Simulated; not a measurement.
Input file for the unnamed code:

Unnamed-code input:
```yaml
crystal:
  lattice:
    - [4.2047644006, 0.0, 0.0]
    - [0.0, 4.2047644006, 0.0]
    - [0.0, 0.0, 4.2047644006]
  atoms:
    - { symbol: Cs, position: [0.0, 0.0, 0.0] }
    - { symbol: Cl, position: [0.5, 0.5, 0.5] }
kpoints:
  mp_grid: { grid: [7, 7, 7] }
basis: { xc_grid: 2 }
hamiltonian:
  xc: pbe
  pseudopotentials: { kind: paw }
scf:
  occupations: { method: gaussian, width: 0.01 }
relax:
  f_tol: 0.002
  max_steps: 60
  cell: { stress_tol: 0.004 }
output: { eigenvalues: true }
```

Output (shortened):

```
Relaxation: its limit of steps is 60 (relax.max_steps)
Pseudopotentials: kind: paw
Pseudopotential: Cs, paw, valence charge 9
Pseudopotential: Cl, paw, valence charge 7
Functional definition: PBE
Crystal: 2 atoms, lattice volume = 74.340 Å³
Basis set: ecut = 420 eV, 1419 PW (Γ), exchange–correlation on 60×60×60 points (8 copies of the dense FFT grid, shifted against one another)
Bands: 12, of which v1, the nominal top of the filled ones, is band 8 counted from 1 (7 counted from 0)
Symmetry: 48 space group operations
Space group: Pm-3m (ITA 221), of the structure as read, at distance tolerance 4.2e-5 Å
k-points: 20 of 343
Initial wavefunctions: pseudopotential atomic-orbital guess
Eigensolver: davidson
Functional: x = pbe(κ = 0.804, μ = 0.2195149727645171), c = pbe(β = 0.06672455060314922)
SCF iter   1: F=—  HF=-6754.133553 eV  |F-HF|=—  |Δ(HF+E_count)|=         —  Δρ=2.64e-4  dr2=6.21e-5  ethr=1.77e-3  ⟨swp⟩=8.1  Hψ=1710  notcnv=0
all-band conjugate gradients solve this SCF's bands
preconditioner: auto → none
SCF iter   2: F=—  HF=-6754.133950 eV  |F-HF|=—  |Δ(HF+E_count)|=   3.96e-4  Δρ=1.59e-4  dr2=2.32e-5  ethr=3.88e-7  ⟨swp⟩=3.1  Hψ=757  notcnv=0
SCF iter   3: F=—  HF=-6754.134034 eV  |F-HF|=—  |Δ(HF+E_count)|=   8.50e-5  Δρ=1.42e-4  dr2=2.45e-5  ethr=1.45e-7  ⟨swp⟩=2.0  Hψ=460  notcnv=0
SCF iter   4: F=—  HF=-6754.134025 eV  |F-HF|=—  |Δ(HF+E_count)|=   9.04e-6  Δρ=3.04e-5  dr2=6.67e-7  ethr=1.45e-7  ⟨swp⟩=2.0  Hψ=304  notcnv=0
SCF iter   5: F=—  HF=-6754.134027 eV  |F-HF|=—  |Δ(HF+E_count)|=   1.07e-6  Δρ=9.39e-6  dr2=1.31e-7  ethr=4.17e-9  ⟨swp⟩=2.0  Hψ=380  notcnv=0
SCF iter   6: F=-6754.134026 eV  HF=-6754.134026 eV  |F-HF|=5.32e-9  |Δ(HF+E_count)|=   1.07e-8  Δρ=2.39e-6  dr2=8.88e-9  ethr=6.25e-10  ⟨swp⟩=4.2  Hψ=807  notcnv=0
SCF 1 converged in 6 iterations: F = -6754.134026 eV  dr2 = 8.88e-9
relax step   1: F+E_penalty+E_count = -6754.13402649 eV  Δ(F+E_penalty+E_count) = +0.000e0 eV  max|allowed force component| = 0.0 eV/Å  Δτ_max = 0.0000 Å  P = +0.014 GPa  Ω = 74.340 Å³  (6 SCF iters, dr2 threshold 1.00e-7 eV, accepted)
density extrapolation: transplant  |δρ|_rms = 1.651e-2 e/Å³  SAD shift = 1.136e-4 e/Å³
Crystal: 2 atoms, lattice volume = 74.367 Å³
Initial density: handed on by an earlier stage of this run
Initial wavefunctions: those handed on with the density
iter 1 solved again at ethr=7.47e-10 eV; its pass at ethr=3.10e-3 eV (dr2=1.19e-7 eV) is discarded
SCF iter   1: F=—  HF=-6754.134031 eV  |F-HF|=—  |Δ(HF+E_count)|=         —  Δρ=7.15e-6  dr2=9.04e-8  ethr=7.47e-10  ⟨swp⟩=2.2  Hψ=1828  notcnv=0
preconditioner: auto → none
SCF iter   2: F=—  HF=-6754.134028 eV  |F-HF|=—  |Δ(HF+E_count)|=   2.42e-6  Δρ=4.30e-6  dr2=1.20e-8  ethr=5.65e-10  ⟨swp⟩=2.0  Hψ=400  notcnv=0
SCF iter   3: F=—  HF=-6754.134028 eV  |F-HF|=—  |Δ(HF+E_count)|=   1.45e-9  Δρ=1.74e-6  dr2=1.73e-9  ethr=7.51e-11  ⟨swp⟩=2.0  Hψ=316  notcnv=0
SCF iter   4: F=-6754.134028 eV  HF=-6754.134028 eV  |F-HF|=4.09e-11  |Δ(HF+E_count)|=   2.45e-9  Δρ=1.73e-7  dr2=1.94e-11  ethr=2.98e-12  ⟨swp⟩=4.3  Hψ=795  notcnv=0
SCF 2 converged in 4 iterations: F = -6754.134028 eV  dr2 = 1.94e-11
relax step   2: F+E_penalty+E_count = -6754.13402824 eV  Δ(F+E_penalty+E_count) = -1.750e-6 eV  max|allowed force component| = 0.0 eV/Å  Δτ_max = 0.0000 Å  P = +0.009 GPa  Ω = 74.367 Å³  energy of the carried Pulay correction = -1.174e-7 eV  (4 SCF iters, dr2 threshold 4.77e-10 eV, accepted)
density extrapolation: transplant  |δρ|_rms = 1.651e-2 e/Å³  SAD shift = 1.866e-4 e/Å³
Crystal: 2 atoms, lattice volume = 74.411 Å³
iter 1 solved again at ethr=3.02e-9 eV; its pass at ethr=3.10e-3 eV (dr2=4.83e-7 eV) is discarded
SCF iter   1: F=—  HF=-6754.134032 eV  |F-HF|=—  |Δ(HF+E_count)|=         —  Δρ=1.46e-5  dr2=3.96e-7  ethr=3.02e-9  ⟨swp⟩=2.1  Hψ=1820  notcnv=0
preconditioner: auto → none
SCF iter   2: F=—  HF=-6754.134029 eV  |F-HF|=—  |Δ(HF+E_count)|=   2.49e-6  Δρ=7.99e-6  dr2=4.19e-8  ethr=2.47e-9  ⟨swp⟩=2.0  Hψ=400  notcnv=0
SCF iter   3: F=—  HF=-6754.134029 eV  |F-HF|=—  |Δ(HF+E_count)|=   5.72e-9  Δρ=2.98e-6  dr2=5.35e-9  ethr=2.62e-10  ⟨swp⟩=2.0  Hψ=316  notcnv=0
SCF iter   4: F=-6754.134029 eV  HF=-6754.134029 eV  |F-HF|=5.37e-11  |Δ(HF+E_count)|=   1.97e-9  Δρ=2.10e-7  dr2=3.35e-11  ethr=1.15e-12  ⟨swp⟩=3.3  Hψ=1017  notcnv=0
SCF 3 converged in 4 iterations: F = -6754.134029 eV  dr2 = 3.35e-11
relax step   3: F+E_penalty+E_count = -6754.13402923 eV  Δ(F+E_penalty+E_count) = -9.940e-7 eV  max|allowed force component| = 0.0 eV/Å  Δτ_max = 0.0000 Å  P = +0.000 GPa  Ω = 74.411 Å³  energy of the carried Pulay correction = -3.103e-7 eV  (4 SCF iters, dr2 threshold 1.84e-10 eV, accepted)
Crystal: 2 atoms, lattice volume = 74.411 Å³
Initial wavefunctions: pseudopotential atomic-orbital guess (no wavefunctions were taken with the density)
iter 1 solved again at ethr=1.73e-6 eV; its pass at ethr=3.10e-3 eV (dr2=2.76e-4 eV) is discarded
SCF iter   1: F=—  HF=-6754.134033 eV  |F-HF|=—  |Δ(HF+E_count)|=         —  Δρ=1.61e-6  dr2=1.52e-9  ethr=1.73e-6  ⟨swp⟩=3.0  Hψ=2349  notcnv=0
preconditioner: auto → none
SCF iter   2: F=—  HF=-6754.134029 eV  |F-HF|=—  |Δ(HF+E_count)|=   3.56e-6  Δρ=1.14e-6  dr2=1.30e-9  ethr=9.47e-12  ⟨swp⟩=4.0  Hψ=632  notcnv=0
SCF iter   3: F=—  HF=-6754.134029 eV  |F-HF|=—  |Δ(HF+E_count)|=  8.29e-10  Δρ=5.98e-7  dr2=2.77e-10  ethr=8.13e-12  ⟨swp⟩=2.2  Hψ=335  notcnv=0
SCF iter   4: F=—  HF=-6754.134029 eV  |F-HF|=—  |Δ(HF+E_count)|=  5.66e-10  Δρ=3.63e-7  dr2=8.34e-11  ethr=1.73e-12  ⟨swp⟩=2.4  Hψ=365  notcnv=0
SCF iter   5: F=—  HF=-6754.134029 eV  |F-HF|=—  |Δ(HF+E_count)|=  4.84e-10  Δρ=8.35e-8  dr2=4.08e-12  ethr=5.21e-13 (applied; sched 1.00e-12)  ⟨swp⟩=2.0  Hψ=393  notcnv=0
SCF iter   6: F=—  HF=-6754.134029 eV  |F-HF|=—  |Δ(HF+E_count)|=  2.09e-11  Δρ=4.61e-8  dr2=1.28e-12  ethr=2.55e-14 (applied; sched 1.00e-12)  ⟨swp⟩=2.2  Hψ=357  notcnv=0
SCF iter   7: F=—  HF=-6754.134029 eV  |F-HF|=—  |Δ(HF+E_count)|=  3.64e-12  Δρ=2.75e-8  dr2=4.46e-13  ethr=7.98e-15 (applied; sched 1.00e-12)  ⟨swp⟩=2.2  Hψ=344  notcnv=0
SCF iter   8: F=—  HF=-6754.134029 eV  |F-HF|=—  |Δ(HF+E_count)|=  4.55e-12  Δρ=1.55e-8  dr2=1.38e-13  ethr=2.79e-15 (applied; sched 1.00e-12)  ⟨swp⟩=2.5  Hψ=384  notcnv=0
SCF iter   9: F=-6754.134029 eV  HF=-6754.134029 eV  |F-HF|=0.00e0  |Δ(HF+E_count)|=  1.82e-12  Δρ=6.72e-9  dr2=2.58e-14  ethr=1.00e-12  ⟨swp⟩=4.0  Hψ=791  notcnv=0
SCF 4 converged in 9 iterations: F = -6754.134029 eV  dr2 = 2.58e-14
relax step   4: F+E_penalty+E_count = -6754.13402938 eV  Δ(F+E_penalty+E_count) = -1.492e-7 eV  max|allowed force component| = 0.0 eV/Å  Δτ_max = 0.0000 Å  P = +0.000 GPa  Ω = 74.411 Å³  stress off target by 8.39e-5 GPa  SCF on the basis re-selected at this cell (its energy is not comparable with the rows above)  (9 SCF iters)
basis re-selected at this cell: Δ(F+E_penalty+E_count) = -1.492e-7 eV, ΔP = +0.000 GPa vs the last step
the relaxation is at rest under the 48 symmetry operations that the run kept from its start: a minimum is not shown …
SCF converged after 9 iterations
Free energy (F): -6754.134029 eV
Harris-Foulkes:  -6754.134029 eV  (|F-HF|=0.00e0)
Internal energy: -6754.134029 eV  (E = F + TS)
E sigma→0 (E₀):  -6754.134029 eV
Fermi energy:    5.024388 eV
--- Per-component energies (eV) ---
  E_band       = -62.278542
  E_kinetic    = 303.971189
  E_local      = -450.273797  (includes V_loc(G=0)·N_el)
  E_nonlocal   = 58.505093
  E_hartree    = 146.412182
  E_xc         = -282.415867
  E_vxc        = -249.723995  (∫ρ·V_xc dr)
  E_paw        = -5725.989952  (= ΣΔE_a)
  E_vpaw       = -17.581486  (= ΣTr[D̂ρ^β])
  E_aug_tail   = 0.000088  (compensation charges beyond the density's cutoff)
  E_ewald      = -804.342965
  E_smearing   =  0.000000  (= −TS)
  E_closure    =  0.000000  (closes the sum)
  Σ components = -6754.134029   (vs F -6754.134029, Δ=0.00e0)
  [band-id]    e_kinetic+e_local+e_nonlocal+2·e_hartree+e_vxc+e_vpaw+e_augmentation_tail = -62.278545   (vs E_band -62.278542, Δ=-2.87e-6)
--- Forces (eV/Å), atoms counted from 1 ---
  atom   1  Cs     0.00000000     0.00000000     0.00000000
  atom   2  Cl     0.00000000     0.00000000     0.00000000
  max |Σ_I F_I| component: 0.0 eV/Å
--- Stress (GPa, compression-positive) ---
        0.000084       0.000000       0.000000
        0.000000       0.000084       0.000000
        0.000000       0.000000       0.000084
  P = ⅓ Tr σ = 0.0001 GPa (0.001 kbar)
  The stress holds the Pulay correction. Without it, at fixed plane waves, as pw.x and ABINIT print it: P = -0.0006 GPa
  The stress includes an estimate of the error left by incomplete SCF convergence (largest component 0.0000 GPa).
--- Band table (eV; the first three rows and the last of 20) ---
  k-point 0: bands = ["-16.9300", "-9.5781", "-3.4593", "-3.4593", "-3.4593", "2.5208", "2.5208", "2.5208", "7.5279", "7.9663", "7.9663", "12.3308"]
  k-point 1: bands = ["-16.9182", "-9.5822", "-3.5582", "-3.4386", "-3.4386", "2.2835", "2.4878", "2.4878", "7.9702", "8.0926", "8.4017", "12.1521"]
  k-point 2: bands = ["-16.8913", "-9.5928", "-3.7637", "-3.3911", "-3.3911", "1.8297", "2.4113", "2.4113", "8.4385", "8.9141", "9.5766", "11.8944"]
  k-point 19: bands = ["-16.7665", "-9.4426", "-3.9218", "-3.9056", "-3.9056", "1.6304", "1.6304", "1.7123", "10.3579", "10.7188", "10.7188", "12.2657"]
  band table: 12 of 12 bands, residual norms ≤ 1.0e-3 eV
--- Relaxed structure (3 steps of the walk, 3 accepted, 1 SCFs on fresh bases) ---
  F+E_penalty+E_count = -6754.13402938 eV   max|allowed force component| = 0.0 eV/Å   (the final SCF, on the basis selected at the relaxed cell)
to start a new deck from the relaxed geometry:
  cell:  # Å, volume = 74.4111 Å³
    - [4.206095665559806, 0.0, 0.0]
    - [0.0, 4.206095665559806, 0.0]
    - [0.0, 0.0, 4.206095665559806]
  atoms:
    - { symbol: Cs, position: [0.0, 0.0, 0.0] }
    - { symbol: Cl, position: [0.49999999999999994, 0.49999999999999994, 0.49999999999999994] }
```

Cost: very roughly 5 core-seconds on shared cores.

Symmetry was held in the PBE relaxation. Spin–orbit coupling is left out wherever it is not named.

Potentials: the later of the program's two PAW sets.

The unnamed code is a plane-wave DFT program.
